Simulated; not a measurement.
ZnS (zinc blende, space group No. 216) at seven volumes, DFT-PBEsol with PAW potentials, scaled uniformly. One row is withheld.

```csv
V (Å³/atom),P (GPa),gap on the k-mesh (eV)
17.483,9.18,2.50
18.059,5.60,2.36
18.635,?,?
19.212,0.00,2.09
19.788,-2.19,1.96
20.364,-4.04,1.84
20.941,-5.62,1.72
```

Task: Fit the shown pressures and predict the withheld one.

Result: P = (3/2)B₀(x^(7/2) − x^(5/2))[1 + (3/4)(B′ − 4)(x − 1)] with x = (V₀/V)^(2/3). Least squares on the six rows gives V₀ = 19.211 Å³/atom, B₀ = 78.9 GPa, B′ = 4.45. At V = 18.635, x = 1.0205 and P = 2.57 GPa. The run itself gave 2.57 GPa.

Task: Do the same for the gap.

Result: A parabola in y = ln(V/V₀) gives E_g = 2.09 + (-4.3)y + (0)y² eV; at y = -0.0304 that is 2.22 eV. The run gave 2.22 eV.

Space group F-43m (zinc blende). The cell was relaxed with PBEsol under the symmetry of its start.

Potentials: the later of the program's two PAW sets.
